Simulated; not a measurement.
Rb2InAgF6 in space group Fm-3m (No. 225; Rb on 8c, In on 4a, Ag on 4b, F on 24e) at seven volumes, DFT-LDA with PAW potentials, atoms relaxed in a fixed cubic cell at each. One row is withheld.

| V (Å³/atom) | P (GPa) | gap on the k-mesh (eV) |
|---|---|---|
| 15.044 | 7.70 | 1.18 |
| 15.540 | 4.61 | 1.23 |
| 16.036 | 2.08 | 1.28 |
| 16.532 | 0.00 | 1.34 |
| 17.028 | -1.70 | 1.40 |
| 17.524 | ? | ? |
| 18.020 | -4.18 | 1.55 |

Problem. Fit the shown pressures and predict the withheld one.

Solution. P = (3/2)B₀(x^(7/2) − x^(5/2))[1 + (3/4)(B′ − 4)(x − 1)] with x = (V₀/V)^(2/3). Least squares on the six rows gives V₀ = 16.532 Å³/atom, B₀ = 62.3 GPa, B′ = 5.76. At V = 17.524, x = 0.9619 and P = -3.07 GPa. The run itself gave -3.08 GPa.

Problem. Do the same for the gap.

Solution. A parabola in y = ln(V/V₀) gives E_g = 1.34 + (2.1)y + (4)y² eV; at y = 0.0583 the fit, before its coefficients are rounded, gives 1.47 eV. The run gave 1.47 eV.

The first step of the workflow began from a Materials Project structure, measured or hypothetical; the Crystallography Open Database copy checked does not list it. Whether it is the stable phase at ambient conditions was not checked. Symmetry was held in the LDA relaxation. At this level the phase is dynamically unstable (imaginary phonons). No spin polarisation was allowed. Spin–orbit coupling is left out wherever it is not named.

Potentials: the later of the program's two PAW sets.
